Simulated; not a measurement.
A run. Input:

Input:
```yaml
crystal:
  lattice:
    - [3.1939273383, 0.0, 0.0]
    - [-1.5969636692, 2.7660222128, 0.0]
    - [0.0, 0.0, 5.0390875451]
  atoms:
    - { symbol: Hf, position: [0.3333333333, 0.6666666667, 0.75] }
    - { symbol: Hf, position: [0.6666666667, 0.3333333333, 0.25] }
kpoints:
  mp_grid: { grid: [15, 15, 8] }
  band_path:
    path:
      - [[0.0, 0.0, 0.0], [0.5, 0.0, 0.0], [0.3333333333, 0.3333333333, 0.0], [0.0, 0.0, 0.0], [0.0, 0.0, 0.5], [0.5, 0.0, 0.5], [0.3333333333, 0.3333333333, 0.5], [0.0, 0.0, 0.5]]  # Γ-M-K-Γ-A-L-H-A
      - [[0.5, 0.0, 0.5], [0.5, 0.0, 0.0]]  # L-M
      - [[0.3333333333, 0.3333333333, 0.5], [0.3333333333, 0.3333333333, 0.0]]  # H-K
    npoints: 12
hamiltonian:
  xc: r2scan
  dispersion: d4
  pseudopotentials: { paw: { folder: ./paw }, kind: paw }
scf:
  n_extra_bands: 8
  convergence: { dr2_threshold: 0.0000000001 }
  occupations: { method: gaussian, width: 0.1 }
checkpoint: { write: metal.run }
output:
  forces: true
  stress: true
  eigenvalues: true
  cutoff_correction: 700 eV
  dos:
    e_range: [-15.0, 12.0]
    de: 0.05
    nscf_kmesh: { grid: [22, 22, 12] }
    projected: { site_lists: { cell: [Hf] } }
```

Output (shortened):

```
Pseudopotential: Hf, paw, valence charge 26
Functional definition: r2SCAN
Crystal: 2 atoms, lattice volume = 44.518 Å³
Basis set: ecut = 500 eV, 1117 PW (Γ), exchange–correlation on 96×96×160 points (64 copies of the dense FFT grid, shifted against one another)
Bands: 34, of which v1, the nominal top of the filled ones, is band 26 counted from 1 (25 counted from 0)
Symmetry: 24 space group operations
Space group: P63/mmc (ITA 194), of the structure as read, at distance tolerance 3.5e-5 Å
k-points: 135 of 1800
iter 1 solved again at ethr=1.07e-3 eV; its pass at ethr=3.10e-3 eV (dr2=5.55e-1 eV) is discarded
SCF iter   1: F=—  HF=-31467.667748 eV  |F-HF|=—  |Δ(HF+E_count)|=         —  Δρ=3.33e-2  dr2=5.54e-1  dr2_τ=4.65e-2  ethr=1.07e-3  ⟨swp⟩=1.4  Hψ=20944  notcnv=0
preconditioner: auto → Kerker (q_TF=auto, 2.800 Å⁻¹)
SCF iter   2: F=—  HF=-31467.742440 eV  |F-HF|=—  |Δ(HF+E_count)|=   7.47e-2  Δρ=2.44e-2  dr2=3.02e-1  dr2_τ=4.44e-3  ethr=1.06e-3  ⟨swp⟩=2.0  Hψ=5648  notcnv=0
SCF iter   3: F=—  HF=-31467.732507 eV  |F-HF|=—  |Δ(HF+E_count)|=   9.93e-3  Δρ=8.02e-3  dr2=1.38e-2  dr2_τ=4.14e-3  ethr=5.80e-4  ⟨swp⟩=2.1  Hψ=9054  notcnv=0  defer=16
SCF iter   4: F=—  HF=-31467.714710 eV  |F-HF|=—  |Δ(HF+E_count)|=   1.78e-2  Δρ=2.46e-3  dr2=1.21e-3  dr2_τ=2.15e-4  ethr=2.66e-5  ⟨swp⟩=2.1  Hψ=7796  notcnv=0  defer=16
SCF iter   5: F=—  HF=-31467.714778 eV  |F-HF|=—  |Δ(HF+E_count)|=   6.83e-5  Δρ=1.01e-3  dr2=3.82e-4  dr2_τ=3.41e-5  ethr=2.33e-6  ⟨swp⟩=2.0  Hψ=8072  notcnv=0  defer=16
SCF iter   6: F=—  HF=-31467.714870 eV  |F-HF|=—  |Δ(HF+E_count)|=   9.15e-5  Δρ=2.15e-4  dr2=1.37e-5  dr2_τ=1.60e-6  ethr=7.34e-7  ⟨swp⟩=2.0  Hψ=7769  notcnv=0  defer=16
SCF iter   7: F=—  HF=-31467.714891 eV  |F-HF|=—  |Δ(HF+E_count)|=   2.10e-5  Δρ=6.65e-5  dr2=1.94e-6  dr2_τ=7.24e-8  ethr=2.63e-8  ⟨swp⟩=2.0  Hψ=8078  notcnv=0  defer=16
SCF iter   8: F=—  HF=-31467.714888 eV  |F-HF|=—  |Δ(HF+E_count)|=   2.39e-6  Δρ=1.43e-5  dr2=8.77e-8  dr2_τ=2.44e-9  ethr=3.73e-9  ⟨swp⟩=2.0  Hψ=5195  notcnv=0  defer=16
SCF iter  11: F=-31467.714888 eV  HF=-31467.714888 eV  |F-HF|=4.37e-11  |Δ(HF+E_count)|=  5.09e-11  Δρ=1.88e-7  dr2=9.95e-12  dr2_τ=3.71e-13  ethr=1.00e-12  ⟨swp⟩=5.3  Hψ=17318  notcnv=0
SCF 1 converged in 11 iterations: F = -31467.714888 eV  dr2 = 9.95e-12
NSCF: frozen V_eff on 111 k-points
NSCF: frozen V_eff on 364 k-points
SCF converged after 11 iterations
Free energy (F): -31467.714888 eV
Harris-Foulkes:  -31467.714888 eV  (|F-HF|=4.37e-11)
Internal energy: -31467.708836 eV  (E = F + TS)
E sigma→0 (E₀):  -31467.711862 eV
Entropy (-TS):   -0.006053 eV (-3.026 meV/atom)
Estimated correction to a cutoff of 700 eV: -0.001722 eV
Fermi energy:    18.209630 eV
--- Per-component energies (eV) ---
  E_band       = -44.709581
  E_kinetic    = 817.815151
  E_local      = -12605.510423  (includes V_loc(G=0)·N_el)
  E_nonlocal   = 109.787330
  E_hartree    = 6145.835955
  E_xc         = -503.578054
  E_vxc        = -560.993747  (∫ρ·V_xc dr)
  E_paw        = -15440.003554  (= ΣΔE_a)
  E_vpaw       = -125.619463  (= ΣTr[D̂ρ^β])
  E_aug_tail   = 0.000169  (compensation charges beyond the density's cutoff)
  E_vtau       = 28.139539  (kinetic-family band-sum trace: ∫τ·v_τ [+ j·A + Jᵃ·Aᵃ] dr)
  E_ewald      = -9992.570496
  E_disp       = -0.128021  (pairwise vdW)
  E_core_change = 0.643108  (= ΣΔE_core)
  E_smearing   = -0.006053  (= −TS)
  E_closure    =  0.000000  (closes the sum)
  Σ components = -31467.714888   (vs F -31467.714888, Δ=0.00e0)
  [band-id]    e_kinetic+e_local+e_nonlocal+2·e_hartree+e_vxc+e_vpaw+e_augmentation_tail+e_vtau = -44.709534   (vs E_band -44.709581, Δ=4.72e-5)
--- Forces (eV/Å), atoms counted from 1 ---
  atom   1  Hf     0.00000000     0.00000000     0.00000000
  atom   2  Hf     0.00000000     0.00000000     0.00000000
  max |Σ_I F_I| component: 1.11e-16 eV/Å
--- Stress (GPa, compression-positive) ---
       -0.003938       0.000000       0.000000
        0.000000      -0.003938       0.000000
        0.000000       0.000000      -0.001236
  P = ⅓ Tr σ = -0.0030 GPa (-0.030 kbar)
--- Band table (eV; the first three rows and the last of 135) ---
  k-point 0: bands = ["-45.5327", "-45.4534", "-14.0137", "-13.2262", "-13.2262", "-13.0919", "-13.0919", "-13.0905", "6.0753", "6.1123", "6.1162", "6.1162", "6.1174", "6.1174", "6.1199", "6.1301", "6.1301", "6.1352", "6.1570", "6.1570", "6.2005", "6.2043", …
  k-point 1: bands = ["-45.5297", "-45.4565", "-13.9809", "-13.2211", "-13.2211", "-13.1282", "-13.0971", "-13.0971", "6.0758", "6.1066", "6.1066", "6.1142", "6.1157", "6.1250", "6.1250", "6.1292", "6.1292", "6.1366", "6.1603", "6.1603", "6.2007", "6.2042", …
  k-point 2: bands = ["-45.5212", "-45.4651", "-13.8865", "-13.2345", "-13.2067", "-13.2067", "-13.1117", "-13.1117", "6.0776", "6.1000", "6.1000", "6.1069", "6.1151", "6.1151", "6.1193", "6.1376", "6.1420", "6.1420", "6.1647", "6.1647", "6.2011", "6.2038", …
  k-point 134: bands = ["-45.4489", "-45.4489", "-13.7990", "-13.7990", "-13.5685", "-13.5685", "-13.2322", "-13.2322", "6.1128", "6.1128", "6.1147", "6.1147", "6.1271", "6.1271", "6.1334", "6.1334", "6.1347", "6.1347", "6.1382", "6.1382", "6.1803", "6.1803", …
```

Cost: around 60 core-seconds (rough) on shared cores.

Space group P6_3/mmc (hcp (Mg type)). The cell was relaxed with r²SCAN+D4 under the symmetry of its start. The run is not spin-polarised. The pairwise dispersion correction was not fitted to metals. Scalar-relativistic: spin–orbit coupling is off unless named, which matters more the heavier the elements.

Potentials: the earlier of the program's two PAW sets. The files were generated under PBE; for other functionals the program regenerates the frozen cores, and for LDA and PBEsol the local potential too.

The program is a plane-wave DFT code.
